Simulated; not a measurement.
Input file for the program:

Input:
```yaml
crystal:
  lattice:
    - [-2.6532975157, 2.6532975157, 5.2637227162]
    - [2.6532975157, -2.6532975157, 5.2637227162]
    - [2.6532975157, 2.6532975157, -5.2637227162]
  atoms:
    - { symbol: Cu, position: [0.0, 0.0, 0.0] }
    - { symbol: Cu, position: [0.75, 0.25, 0.5] }
    - { symbol: Zn, position: [0.25, 0.75, 0.5] }
    - { symbol: Ge, position: [0.5, 0.5, 0.0] }
    - { symbol: S, position: [0.627042094, 0.6193990532, 0.4922569235] }
    - { symbol: S, position: [0.1271421297, 0.1347851705, 0.5077430765] }
    - { symbol: S, position: [0.3806009468, 0.8728578703, 0.0076430408] }
    - { symbol: S, position: [0.8652148295, 0.372957906, 0.9923569592] }
kpoints:
  mp_grid: { grid: [6, 6, 6] }
  band_path:
    path:
      - [[0.0, 0.0, 0.0], [0.0, 0.0, 0.5], [0.25, 0.25, 0.25], [0.0, 0.5, 0.0], [0.0, 0.0, 0.0], [0.5, 0.5, -0.5], [0.3135222544, 0.6864777456, -0.3135222544]]  # Γ-X-P-N-Γ-M-S
      - [[-0.3135222544, 0.3135222544, 0.3135222544], [0.0, 0.0, 0.0]]  # S_0-Γ
      - [[0.0, 0.0, 0.5], [-0.1270445088, 0.1270445088, 0.5]]  # X-R
      - [[0.5, 0.5, -0.1270445088], [0.5, 0.5, -0.5]]  # G-M
      - [VBM, CBM]
    npoints: 8
hamiltonian:
  xc: r2scan
  pseudopotentials: { kind: paw }
magnetization: { noncollinear: true, spin_orbit: true }
scf:
  n_extra_bands: 16
  convergence: { dr2_threshold: 0.0000000001 }
  occupations: { method: gaussian, width: 0.01 }
checkpoint: { write: soc.run }
output: { eigenvalues: true }
```

Output (shortened):

```
Pseudopotential: Cu, paw_fr, valence charge 19
Pseudopotential: Zn, paw_fr, valence charge 12
Pseudopotential: Ge, paw_fr, valence charge 14
Pseudopotential: S, paw_fr, valence charge 6
Functional definition: r2SCAN
non-collinear run that drives no moment, with spin-orbit …
Crystal: 8 atoms, lattice volume = 148.226 Å³
Basis set: ecut = 500 eV, 3779 PW (Γ), exchange–correlation on 192×192×192 points (64 copies of the dense FFT grid, shifted against one another)
Bands: 104, of which v1, the nominal top of the filled ones, is band 88 counted from 1 (87 counted from 0)
Symmetry: 4 space group operations + 4 with time reversal
k-points: 36 of 216 (time reversal used)
Projection manifold: j_resolved (fully-relativistic pseudo-atomic orbitals)
iter 1 solved again at ethr=2.38e-3 eV; its pass at ethr=3.10e-3 eV (dr2=2.09e0 eV) is discarded
SCF iter   1: F=—  HF=-24509.379183 eV  |F-HF|=—  |Δ(HF+E_count)|=         —  Δρ=4.23e-2  dr2=2.07e0  dr2_τ=1.11e-2  dr2_m=0.00e0 (ungated)  ethr=2.38e-3  |M|=0.00e0 ∫|m|=0.00e0 μB  |m|>n=0.0e0 m-floor=0.0e0 τ_xc=0.0e0  β_m=0.30  ⟨swp⟩=2.3  Hψ=21667  notcnv=0
preconditioner: auto → Resta (q_TF=auto, 2.501 Å⁻¹)
spin=Noncollinear: Resta preconditioning applied to the charge; magnetization (m_x, m_y, m_z) channels mix plain (no charge-response kernel on spin).
SCF iter   2: F=—  HF=-24509.269760 eV  |F-HF|=—  |Δ(HF+E_count)|=   1.09e-1  Δρ=2.90e-2  dr2=9.30e-1  dr2_τ=1.54e-3  dr2_m=0.00e0 (ungated)  ethr=2.36e-3  |M|=0.00e0 ∫|m|=0.00e0 μB  |m|>n=0.0e0 m-floor=0.0e0 τ_xc=0.0e0  β_m=0.51  ⟨swp⟩=2.1  Hψ=6316  notcnv=0  defer=2
SCF iter   3: F=—  HF=-24509.369910 eV  |F-HF|=—  |Δ(HF+E_count)|=   1.00e-1  Δρ=1.81e-2  dr2=3.77e-1  dr2_τ=1.02e-3  dr2_m=0.00e0 (ungated)  ethr=1.06e-3  |M|=0.00e0 ∫|m|=0.00e0 μB  |m|>n=0.0e0 m-floor=0.0e0 τ_xc=0.0e0  β_m=0.46  ⟨swp⟩=2.3  Hψ=5670  notcnv=0  defer=336
SCF iter   4: F=—  HF=-24509.322426 eV  |F-HF|=—  |Δ(HF+E_count)|=   4.75e-2  Δρ=8.58e-3  dr2=7.19e-2  dr2_τ=1.59e-4  dr2_m=0.00e0 (ungated)  ethr=4.29e-4  |M|=0.00e0 ∫|m|=0.00e0 μB  |m|>n=0.0e0 m-floor=0.0e0 τ_xc=0.0e0  β_m=0.45  ⟨swp⟩=2.3  Hψ=4807  notcnv=0  defer=344
SCF iter   5: F=—  HF=-24509.320045 eV  |F-HF|=—  |Δ(HF+E_count)|=   2.38e-3  Δρ=2.97e-3  dr2=9.61e-3  dr2_τ=3.52e-5  dr2_m=0.00e0 (ungated)  ethr=8.17e-5  |M|=0.00e0 ∫|m|=0.00e0 μB  |m|>n=0.0e0 m-floor=0.0e0 τ_xc=0.0e0  β_m=0.62  ⟨swp⟩=2.0  Hψ=6278  notcnv=0  defer=342
SCF iter   6: F=—  HF=-24509.321754 eV  |F-HF|=—  |Δ(HF+E_count)|=   1.71e-3  Δρ=9.44e-4  dr2=1.28e-3  dr2_τ=4.53e-6  dr2_m=0.00e0 (ungated)  ethr=1.09e-5  |M|=0.00e0 ∫|m|=0.00e0 μB  |m|>n=0.0e0 m-floor=0.0e0 τ_xc=0.0e0  β_m=0.78  ⟨swp⟩=2.9  Hψ=5628  notcnv=0  defer=342
SCF iter   7: F=—  HF=-24509.321990 eV  |F-HF|=—  |Δ(HF+E_count)|=   2.36e-4  Δρ=4.07e-4  dr2=2.18e-4  dr2_τ=8.57e-7  dr2_m=0.00e0 (ungated)  ethr=1.46e-6  |M|=0.00e0 ∫|m|=0.00e0 μB  |m|>n=0.0e0 m-floor=0.0e0 τ_xc=0.0e0  β_m=0.75  ⟨swp⟩=2.0  Hψ=6228  notcnv=0  defer=342
SCF iter   8: F=—  HF=-24509.321996 eV  |F-HF|=—  |Δ(HF+E_count)|=   6.11e-6  Δρ=3.29e-4  dr2=1.09e-4  dr2_τ=1.67e-7  dr2_m=0.00e0 (ungated)  ethr=2.48e-7  |M|=0.00e0 ∫|m|=0.00e0 μB  |m|>n=0.0e0 m-floor=0.0e0 τ_xc=0.0e0  β_m=0.61  ⟨swp⟩=2.0  Hψ=6098  notcnv=0  defer=342
SCF iter  16: F=-24509.321957 eV  HF=-24509.321957 eV  |F-HF|=7.28e-12  |Δ(HF+E_count)|=  4.00e-11  Δρ=9.29e-8  dr2=1.26e-11  dr2_τ=5.20e-14  dr2_m=0.00e0 (ungated)  ethr=1.00e-12  |M|=0.00e0 ∫|m|=0.00e0 μB  |m|>n=0.0e0 m-floor=0.0e0 τ_xc=0.0e0  ⟨swp⟩=9.8  Hψ=13507  notcnv=0
SCF 1 converged in 16 iterations: F = -24509.321957 eV  dr2 = 1.26e-11
NSCF: frozen V_eff on 36 k-points
NSCF: frozen V_eff on 36 k-points
NSCF: frozen V_eff on 25 k-points
NSCF: frozen V_eff on 8 k-points
NSCF: frozen V_eff on 5 k-points
NSCF: frozen V_eff on 3 k-points
NSCF: frozen V_eff on 3 k-points
NSCF: frozen V_eff on 7 k-points
NSCF: frozen V_eff on 85 k-points
SCF converged after 16 iterations
Magnetization: |M| = 0.0000 μB,  M = (+0.0000, +0.0000, +0.0000) μB
Absolute magnetization: 0.0000 μB (∫|m|)
  site 0: m = (+0.0000, +0.0000, +0.0000) μB, |m| = 0.0000 μB  (R = 0.95 Å)
  site 1: m = (+0.0000, +0.0000, +0.0000) μB, |m| = 0.0000 μB  (R = 0.94 Å)
  site 2: m = (+0.0000, +0.0000, +0.0000) μB, |m| = 0.0000 μB  (R = 0.96 Å)
  site 3: m = (+0.0000, +0.0000, +0.0000) μB, |m| = 0.0000 μB  (R = 0.93 Å)
  site 4: m = (+0.0000, +0.0000, +0.0000) μB, |m| = 0.0000 μB  (R = 0.93 Å)
  site 5: m = (+0.0000, +0.0000, +0.0000) μB, |m| = 0.0000 μB  (R = 0.93 Å)
  site 6: m = (+0.0000, +0.0000, +0.0000) μB, |m| = 0.0000 μB  (R = 0.93 Å)
  site 7: m = (+0.0000, +0.0000, +0.0000) μB, |m| = 0.0000 μB  (R = 0.93 Å)
Free energy (F): -24509.321957 eV
Harris-Foulkes:  -24509.321957 eV  (|F-HF|=7.28e-12)
Internal energy: -24509.321957 eV  (E = F + TS)
E sigma→0 (E₀):  -24509.321957 eV
Fermi energy:    8.622976 eV
--- Per-component energies (eV) ---
  E_band       = -1204.188864
  E_kinetic    = 1269.586430
  E_local      = -16211.944861  (includes V_loc(G=0)·N_el)
  E_nonlocal   = 1959.139422
  E_hartree    = 7124.546776
  E_xc         = -725.593394
  E_vxc        = -745.674127  (∫ρ·V_xc dr)
  E_paw        = -9684.202589  (= ΣΔE_a)
  E_vpaw       = -1766.196195  (= ΣTr[D̂ρ^β])
  E_aug_tail   = 0.000248  (compensation charges beyond the density's cutoff)
  E_vtau       = 41.806867  (kinetic-family band-sum trace: ∫τ·v_τ [+ j·A + Jᵃ·Aᵃ] dr)
  E_ewald      = -8238.571976
  E_core_change = -2.282013  (= ΣΔE_core)
  E_smearing   =  0.000000  (= −TS)
  E_closure    = 0.000000  (closes the sum)
  Σ components = -24509.321957   (vs F -24509.321957, Δ=0.00e0)
  [band-id]    e_kinetic+e_local+e_nonlocal+2·e_hartree+e_vxc+e_vpaw+e_augmentation_tail+e_vtau = -1204.188664   (vs E_band -1204.188864, Δ=2.00e-4)
--- Band table (eV; the first three rows and the last of 36) ---
  k-point 0: bands = ["-107.3694", "-107.3694", "-107.3433", "-107.3433", "-64.9713", "-64.9713", "-64.9468", "-64.9468", "-62.4050", "-62.4050", "-62.3968", "-62.3968", "-62.3824", "-62.3824", "-62.3405", "-62.3405", "-18.6212", "-18.6212", "-18.6198", …
  k-point 1: bands = ["-107.3694", "-107.3694", "-107.3433", "-107.3433", "-64.9713", "-64.9713", "-64.9468", "-64.9468", "-62.4050", "-62.4050", "-62.3968", "-62.3968", "-62.3824", "-62.3824", "-62.3405", "-62.3405", "-18.6212", "-18.6212", "-18.6198", …
  k-point 2: bands = ["-107.3694", "-107.3694", "-107.3433", "-107.3433", "-64.9713", "-64.9713", "-64.9468", "-64.9468", "-62.4050", "-62.4050", "-62.3968", "-62.3968", "-62.3824", "-62.3824", "-62.3405", "-62.3405", "-18.6212", "-18.6212", "-18.6199", …
  k-point 35: bands = ["-107.3694", "-107.3694", "-107.3433", "-107.3433", "-64.9713", "-64.9713", "-64.9468", "-64.9468", "-62.4050", "-62.4050", "-62.3968", "-62.3968", "-62.3824", "-62.3824", "-62.3405", "-62.3405", "-18.6212", "-18.6212", "-18.6198", …
```

Cost: very roughly 28 core-minutes on shared cores.

Space group I-4. The r²SCAN relaxation kept the symmetry of its start. No spin polarisation was allowed.

Potentials: the later of the program's two PAW sets.

The program is a plane-wave DFT code.
